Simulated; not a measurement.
One crystal and one scan (energy against volume) at two levels, r2SCAN (plane waves to 500 eV, PAW, scalar-relativistic) and PBE (plane waves to 420 eV, PAW, scalar-relativistic), each from its own relaxed cell and on its own mesh. The cell shown is that of r2SCAN.

CsHgCl3 (cubic perovskite)

```
CELL_PARAMETERS angstrom
      5.32511     0.00000     0.00000
      0.00000     5.32511     0.00000
      0.00000     0.00000     5.32511
ATOMIC_POSITIONS crystal
  Cs 0.00000 0.00000 0.00000
  Hg 0.50000 0.50000 0.50000
  Cl 0.00000 0.50000 0.50000
  Cl 0.50000 0.00000 0.50000
  Cl 0.50000 0.50000 0.00000
```

The volume is varied about the relaxed value V₀ at fixed cell shape. Symmetry pins the atoms to their sites.

E stands for the smeared free energy. CsHgCl3 was relaxed with its symmetry unable to fall. Spin-orbit coupling is left out, though Hg is heavy. Percentages come from the unrounded values. Both scans cover V/V₀ from 0.900 to 1.100.

Results of r2SCAN:

| Item | Result |
|---|---|
| Lattice constant a (Å) | 5.325 |
| Pressure at the smallest volume (GPa) | 4.7 |
| Energy cost of the largest compression (meV/atom) | 39 |
| Energy cost of the largest expansion (meV/atom) | 26 |
| Bulk modulus B₀ (third-order Birch-Murnaghan fit) (GPa) | 33.9 |
| Pressure for 5 % compression (fit) (GPa) | 2.0 |

### Question
What does PBE give for the same quantities?

### Answer
```csv
quantity,PBE,r2SCAN − PBE
Lattice constant a (Å),5.397,-0.072 (-1.3 %)
Pressure at the smallest volume (GPa),3.8,+0.9 (+22 %)
Energy cost of the largest compression (meV/atom),34,+5 (+17 %)
Energy cost of the largest expansion (meV/atom),22,+4 (+18 %)
Bulk modulus B₀ (third-order Birch-Murnaghan fit) (GPa),27.8,+6.1 (+22 %)
Pressure for 5 % compression (fit) (GPa),1.6,+0.4
```

r2SCAN gives the higher value for: pressure at the smallest volume; energy cost of the largest compression; energy cost of the largest expansion; bulk modulus B₀; pressure for 5 % compression. r2SCAN gives the lower value for: lattice constant a. (r2SCAN) At this level the bands of CsHgCl3 touch or barely overlap. For the lattice constant a the reference is 5.41 Å (measured, room temperature or unstated; as given in Roberto L. Moreira, Anderson Dias, Journal of Physics and Chemistry of Solids (2007), arXiv:cond-mat/0703451): it holds thermal shifts, so no verdict is drawn. 

(Under strain, the slope of the energy per volume gives the stress and its curvature an elastic modulus.)
